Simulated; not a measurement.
WC (rock salt, space group No. 225), a = 4.3453 Å, b = 4.3453 Å, c = 4.3453 Å, α = 90.00°, β = 90.00°, γ = 90.00°; the cell used has 2 atoms.

Relaxed with PBEsol.

### Question
Decompose the optical modes at the zone centre into irreducible representations, and say which are infrared and Raman allowed.

### Answer
Point group m-3m: Γ_opt = T1u. Infrared: T1u. Raman: none.

### Question
Assign frequencies (DFPT, DFT-PBEsol with PAW potentials).

### Answer
T1u 416 cm⁻¹.

Space group Fm-3m (rock salt). The workflow started from a Materials Project entry (that database holds measured and hypothetical structures alike); the Crystallography Open Database copy checked does not list it. It is not the phase usual at ambient conditions (space group No. 187). Symmetry was held in the PBEsol relaxation; of distortions, only those at the zone centre were tested. The run is not spin-polarised. Its formation energy is positive at this level, so the cell may be metastable or incomplete. As this level gives no gap, phonon frequencies hold no LO–TO term and depend on the k-mesh and smearing (Fermi–Dirac, 0.1 eV here). Spin–orbit coupling is left out wherever it is not named.

Potentials: the later of the program's two PAW sets.
